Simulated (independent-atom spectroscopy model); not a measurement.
Simulated: angle-resolved photoelectron peak ratio of a uniform film on a substrate, with effective attenuation lengths from TPP-2M inelastic mean free paths (nominal band gaps) corrected for elastic scattering by the single-scattering albedo, Dirac-Hartree-Slater cross sections, magic-angle geometry in the dipole approximation. Angles are from the surface normal. Film GaP (3.99 g/cm³) on GaAs (5.32 g/cm³), photon energy 1486.7 eV, peaks P 2s (film) and As 3p3/2 (substrate).

Attenuation lengths: 2.41 nm for the film peak in the film, 2.48 nm for the substrate peak in the film and 2.33 nm in the substrate.

Problem. The model is R = R∞·[1 − exp(−d/(L_f cos θ))]/exp(−d/(L_s cos θ)), with L_f and L_s the lengths of the film and substrate peaks in the film, and R∞ = 0.4921 the ratio of the two bulk signals. How thick is the film?

```
emission angle (°)  film/substrate ratio
                 0                 0.667
                10                 0.682
                20                 0.731
                30                 0.829
                40                  1.01
                45                  1.15
                50                  1.36
                55                  1.68
```

Solution. d = 2.1 nm. At normal emission 1 − exp(−d/L_f) = 0.582 and exp(−d/L_s) = 0.429, which gives R ≈ 0.667.
